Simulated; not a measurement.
A run. Input:

Input:
```yaml
crystal:
  lattice:
    - [5.7124442146, 0.0, 0.0]
    - [-2.8562221073, 4.9471218076, 0.0]
    - [0.0, 0.0, 4.6570710567]
  atoms:
    - { symbol: Zn, position: [0.3333333333, 0.6666666667, 0.75] }
    - { symbol: Zn, position: [0.6666666667, 0.3333333333, 0.25] }
    - { symbol: Ag, position: [0.168592998, 0.337185996, 0.25] }
    - { symbol: Ag, position: [0.831407002, 0.662814004, 0.75] }
    - { symbol: Ag, position: [0.831407002, 0.168592998, 0.75] }
    - { symbol: Ag, position: [0.168592998, 0.831407002, 0.25] }
    - { symbol: Ag, position: [0.662814004, 0.831407002, 0.25] }
    - { symbol: Ag, position: [0.337185996, 0.168592998, 0.75] }
kpoints:
  mp_grid: { grid: [8, 8, 9] }
  band_path:
    path:
      - [[0.0, 0.0, 0.0], [0.5, 0.0, 0.0], [0.3333333333, 0.3333333333, 0.0], [0.0, 0.0, 0.0], [0.0, 0.0, 0.5], [0.5, 0.0, 0.5], [0.3333333333, 0.3333333333, 0.5], [0.0, 0.0, 0.5]]  # Γ-M-K-Γ-A-L-H-A
      - [[0.5, 0.0, 0.5], [0.5, 0.0, 0.0]]  # L-M
      - [[0.3333333333, 0.3333333333, 0.5], [0.3333333333, 0.3333333333, 0.0]]  # H-K
    npoints: 12
hamiltonian:
  xc: r2scan
  pseudopotentials: { kind: paw }
scf:
  n_extra_bands: 16
  convergence: { dr2_threshold: 0.0000000001 }
  occupations: { method: gaussian, width: 0.1 }
checkpoint: { write: metal.run }
output:
  forces: true
  stress: true
  eigenvalues: true
  cutoff_correction: 700 eV
  dos:
    e_range: [-15.0, 12.0]
    de: 0.05
    nscf_kmesh: { grid: [13, 13, 13] }
    projected: { site_lists: { cell: [Ag, Zn] } }
```

Output (shortened):

```
Pseudopotential: Zn, paw, valence charge 12
Pseudopotential: Ag, paw, valence charge 19
Functional definition: r2SCAN
Crystal: 8 atoms, lattice volume = 131.610 Å³
Basis set: ecut = 500 eV, 3389 PW (Γ), exchange–correlation on 180×180×144 points (64 copies of the dense FFT grid, shifted against one another)
Bands: 85, of which v1, the nominal top of the filled ones, is band 69 counted from 1 (68 counted from 0)
Symmetry: 24 space group operations
Space group: P63/mmc (ITA 194), of the structure as read, at distance tolerance 5.1e-5 Å
k-points: 50 of 576
SCF iter   1: F=—  HF=-52275.137494 eV  |F-HF|=—  |Δ(HF+E_count)|=         —  Δρ=1.33e-2  dr2=1.59e-1  dr2_τ=5.46e-3  ethr=1.77e-3  ⟨swp⟩=5.3  Hψ=13931  notcnv=0  defer=152
preconditioner: auto → Resta (q_TF=auto, 2.750 Å⁻¹)
SCF iter   2: F=—  HF=-52275.106412 eV  |F-HF|=—  |Δ(HF+E_count)|=   3.11e-2  Δρ=4.30e-3  dr2=1.37e-2  dr2_τ=2.73e-3  ethr=1.15e-4  ⟨swp⟩=2.0  Hψ=7473  notcnv=0  defer=465
preconditioner: auto → Kerker (q_TF=auto, 2.750 Å⁻¹)
SCF iter   3: F=—  HF=-52275.105892 eV  |F-HF|=—  |Δ(HF+E_count)|=   5.20e-4  Δρ=3.31e-3  dr2=8.08e-3  dr2_τ=4.01e-4  ethr=9.90e-6  ⟨swp⟩=2.0  Hψ=6324  notcnv=0  defer=465
SCF iter   4: F=—  HF=-52275.104855 eV  |F-HF|=—  |Δ(HF+E_count)|=   1.04e-3  Δρ=6.44e-4  dr2=3.32e-4  dr2_τ=3.99e-5  ethr=5.86e-6  ⟨swp⟩=2.1  Hψ=6104  notcnv=0  defer=465
SCF iter   5: F=—  HF=-52275.105024 eV  |F-HF|=—  |Δ(HF+E_count)|=   1.69e-4  Δρ=2.96e-4  dr2=5.60e-5  dr2_τ=4.65e-6  ethr=2.41e-7  ⟨swp⟩=2.0  Hψ=6908  notcnv=0  defer=465
SCF iter   6: F=—  HF=-52275.105096 eV  |F-HF|=—  |Δ(HF+E_count)|=   7.17e-5  Δρ=6.80e-5  dr2=8.22e-6  dr2_τ=1.14e-7  ethr=4.06e-8  ⟨swp⟩=2.0  Hψ=6962  notcnv=0  defer=465
SCF iter   7: F=—  HF=-52275.105040 eV  |F-HF|=—  |Δ(HF+E_count)|=   5.58e-5  Δρ=2.42e-5  dr2=1.31e-6  dr2_τ=1.78e-8  ethr=5.96e-9  ⟨swp⟩=2.0  Hψ=6038  notcnv=0  defer=465
SCF iter   8: F=—  HF=-52275.105041 eV  |F-HF|=—  |Δ(HF+E_count)|=   9.04e-7  Δρ=9.21e-6  dr2=2.57e-7  dr2_τ=3.89e-9  ethr=9.48e-10  ⟨swp⟩=2.0  Hψ=5906  notcnv=0  defer=465
SCF iter  12: F=-52275.105041 eV  HF=-52275.105041 eV  |F-HF|=2.91e-11  |Δ(HF+E_count)|=  2.91e-11  Δρ=9.70e-8  dr2=1.11e-11  dr2_τ=3.57e-13  ethr=1.00e-12  ⟨swp⟩=10.1  Hψ=21377  notcnv=0
SCF 1 converged in 12 iterations: F = -52275.105041 eV  dr2 = 1.11e-11
NSCF: frozen V_eff on 111 k-points
NSCF: frozen V_eff on 147 k-points
SCF converged after 12 iterations
Free energy (F): -52275.105041 eV
Harris-Foulkes:  -52275.105041 eV  (|F-HF|=2.91e-11)
Internal energy: -52275.097594 eV  (E = F + TS)
E sigma→0 (E₀):  -52275.101318 eV
Entropy (-TS):   -0.007447 eV (-0.931 meV/atom)
Estimated correction to a cutoff of 700 eV: -0.010460 eV
Fermi energy:    16.122927 eV
--- Per-component energies (eV) ---
  E_band       = -1476.012675
  E_kinetic    = 3427.772300
  E_local      = -16523.369096  (includes V_loc(G=0)·N_el)
  E_nonlocal   = 1715.866525
  E_hartree    = 7422.084631
  E_xc         = -1319.809012
  E_vxc        = -1687.622100  (∫ρ·V_xc dr)
  E_paw        = -27227.496916  (= ΣΔE_a)
  E_vpaw       = -3373.089236  (= ΣTr[D̂ρ^β])
  E_aug_tail   = 0.000248  (compensation charges beyond the density's cutoff)
  E_vtau       = 120.259205  (kinetic-family band-sum trace: ∫τ·v_τ [+ j·A + Jᵃ·Aᵃ] dr)
  E_ewald      = -19766.725174
  E_core_change = -3.421102  (= ΣΔE_core)
  E_smearing   = -0.007447  (= −TS)
  E_closure    = 0.000000  (closes the sum)
  Σ components = -52275.105041   (vs F -52275.105041, Δ=0.00e0)
  [band-id]    e_kinetic+e_local+e_nonlocal+2·e_hartree+e_vxc+e_vpaw+e_augmentation_tail+e_vtau = -1476.012891   (vs E_band -1476.012675, Δ=-2.16e-4)
--- Forces (eV/Å), atoms counted from 1 ---
  atom   1  Zn     0.00000000     0.00000000     0.00000000
  atom   2  Zn     0.00000000     0.00000000     0.00000000
  atom   3  Ag     0.00000000    -0.00482645     0.00000000
  atom   4  Ag     0.00000000     0.00482645     0.00000000
  atom   5  Ag     0.00417982    -0.00241322     0.00000000
  atom   6  Ag    -0.00417982     0.00241322     0.00000000
  atom   7  Ag     0.00417982     0.00241322     0.00000000
  atom   8  Ag    -0.00417982    -0.00241322     0.00000000
  max |Σ_I F_I| component: 6.94e-18 eV/Å
--- Stress (GPa, compression-positive) ---
        0.006385       0.000000       0.000000
        0.000000       0.006385       0.000000
        0.000000       0.000000      -0.005445
  P = ⅓ Tr σ = 0.0024 GPa (0.024 kbar)
--- Band table (eV; the first three rows and the last of 50) ---
  k-point 0: bands = ["-78.8173", "-78.8036", "-78.8030", "-78.8030", "-78.7964", "-78.7964", "-41.5005", "-41.4843", "-41.4734", "-41.4570", "-41.4570", "-41.4489", "-41.4489", "-41.4391", "-41.4391", "-41.4106", "-41.3782", "-41.3782", "-41.3660", …
  k-point 1: bands = ["-78.8168", "-78.8041", "-78.8028", "-78.8028", "-78.7965", "-78.7965", "-41.5002", "-41.4866", "-41.4682", "-41.4637", "-41.4637", "-41.4515", "-41.4515", "-41.4302", "-41.4302", "-41.4092", "-41.3778", "-41.3778", "-41.3673", …
  k-point 2: bands = ["-78.8157", "-78.8052", "-78.8023", "-78.8023", "-78.7971", "-78.7971", "-41.4994", "-41.4896", "-41.4720", "-41.4720", "-41.4581", "-41.4581", "-41.4568", "-41.4156", "-41.4156", "-41.4054", "-41.3772", "-41.3772", "-41.3727", …
  k-point 49: bands = ["-78.8065", "-78.8063", "-78.8047", "-78.8029", "-78.7998", "-78.7994", "-41.4714", "-41.4682", "-41.4617", "-41.4577", "-41.4491", "-41.4469", "-41.4235", "-41.4225", "-41.4169", "-41.4136", "-41.3949", "-41.3940", "-41.3845", …
```

Cost: roughly 120 core-seconds on shared cores.

Space group P6_3/mmc. The first step of the workflow began from a Materials Project structure, measured or hypothetical; the Crystallography Open Database copy checked does not list it. With Zn and Ag taken as one species the sites are nearly those of hexagonal close packing (also P6_3/mmc, with a smaller cell), so it may be an ordered model of a mixed-site phase. Whether it is the stable phase at ambient conditions was not checked. The r²SCAN relaxation kept the symmetry of its start; whether a distortion lowers the energy is not shown. No spin polarisation was allowed. Spin–orbit coupling is left out wherever it is not named.

Potentials: the later of the program's two PAW sets.

The program is a plane-wave DFT code.
